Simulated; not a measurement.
Starting cell, hypothetical TaAs (CsCl type):

```
CELL_PARAMETERS angstrom
      6.35623     0.00000     0.00000
      0.00000     3.17812     0.00000
      0.00000     0.00000     3.17812
ATOMIC_POSITIONS crystal
  Ta 0.00000 0.00000 0.00000
  Ta 0.50000 0.00000 0.00000
  As 0.25000 0.50000 0.50000
  As 0.75000 0.50000 0.50000
```

The atoms are displaced by Q × the pattern below (from a DFPT mode at X = (0.5, 0.0, 0.0), largest move 1; Q in Å), at fixed cell. It is one choice among 2 degenerate patterns. (q is in reciprocal vectors of the primitive cell; the cell shown is doubled to hold the pattern.)

```json
[
 {"atom": "Ta1", "x": "0.000", "y": "0.000", "z": "1.000"},
 {"atom": "Ta2", "x": "0.000", "y": "0.000", "z": "-1.000"}
]
```

Atoms not listed stay in place.

All values below come from PBEsol (plane waves to 420 eV, PAW, scalar-relativistic). k mesh 8×15×15 (Γ-centred), Fermi-Dirac smearing 0.05 eV. E stands for the smeared free energy. Compression counts positive. With partly filled bands, energies and forces of such displacements shift with the k mesh and the smearing. Spin-orbit coupling is left out, though Ta is heavy. TaAs is run without spin polarisation. TaAs was placed on the CsCl prototype; in this space group it isn't among the measured cells at hand, so it is a hypothetical phase, unless it forms under other conditions. TaAs was relaxed with its symmetry unable to fall. The zero of ΔE is the undisplaced structure.

| Q (Å) | ΔE (meV/cell) | −dE/dQ from forces (eV/Å) | P (GPa) |
|---|---|---|---|
| -0.180 | 189 | 2.011 | 1.6 |
| -0.150 | 133 | 1.723 | 1.1 |
| -0.120 | 86 | 1.412 | 0.7 |
| -0.090 | 48 | 1.074 | 0.4 |
| -0.060 | 21 | 0.717 | 0.2 |
| -0.030 | 5 | 0.354 | 0.1 |
| 0.000 | 0 | 0.000 | 0.0 |
| 0.030 | 5 | -0.354 | 0.1 |
| 0.060 | 21 | -0.717 | 0.2 |
| 0.090 | 48 | -1.074 | 0.4 |
| 0.120 | 86 | -1.412 | 0.7 |
| 0.150 | 133 | -1.723 | 1.1 |
| 0.180 | 189 | -2.011 | 1.6 |

Key numbers:

The energy at Q = 0.180 Å comes out as 189 meV/cell. Space group of the distorted cell: Pmma (No. 51), lowered from Pm-3m. Symmetry of the curve: even: the same for both signs. Shape of the curve: a single well with its minimum at or next to zero displacement. Harmonic wavenumber from the curvature (finite differences): 94 cm⁻¹. Wavenumber by perturbation theory (DFPT, on another k mesh): 95 cm⁻¹.

(A displaced cell: forces are minus the slopes of the energy, force constants its curvatures, and phonons follow from these.)
